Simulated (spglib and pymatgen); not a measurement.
**CsHgF₃ structure problem**

This cell was written in a non-standard basis with a shifted origin.

```cif
data_CsF3Hg
_chemical_formula_sum 'Cs1 F3 Hg1'
_space_group_name_H-M_alt 'P 1'
_space_group_IT_number 1
_cell_length_a 4.59545
_cell_length_b 6.49895
_cell_length_c 6.49894
_cell_angle_alpha 120.000
_cell_angle_beta 90.000
_cell_angle_gamma 45.000
loop_
_space_group_symop_operation_xyz
  'x, y, z'
loop_
_atom_site_label
_atom_site_type_symbol
_atom_site_fract_x
_atom_site_fract_y
_atom_site_fract_z
_atom_site_occupancy
Cs1 Cs 0.07049 0.09458 0.03683 1
F1 F 0.07049 0.09458 0.53683 1
F2 F 0.07049 0.59458 0.03683 1
F3 F 0.07049 0.59458 0.53683 1
Hg1 Hg 0.57049 0.09458 0.53683 1
```

**Question.** Reduce this cell to its standard setting and name the space group.

**Answer.** Cubic, point group m-3m, Pearson symbol cP5, cubic perovskite structure; the primitive cell holds 5 atoms. Sites, in one of the equivalent choices of origin:

Space group Pm-3m (No. 221); a = 4.595 Å, b = 4.595 Å, c = 4.595 Å, α = 90.00°, β = 90.00°, γ = 90.00°

| atom | site | symmetry | x | y | z |
|---|---|---|---|---|---|
| Cs | 1a | m-3m | 0.0000 | 0.0000 | 0.0000 |
| Hg | 1b | m-3m | 0.5000 | 0.5000 | 0.5000 |
| F | 3c | 4/mm.m | 0.0000 | 0.5000 | 0.5000 |

Structure: Materials Project mp-561947, relaxed with DFT. Analysis: spglib and pymatgen, 0.01 Å.
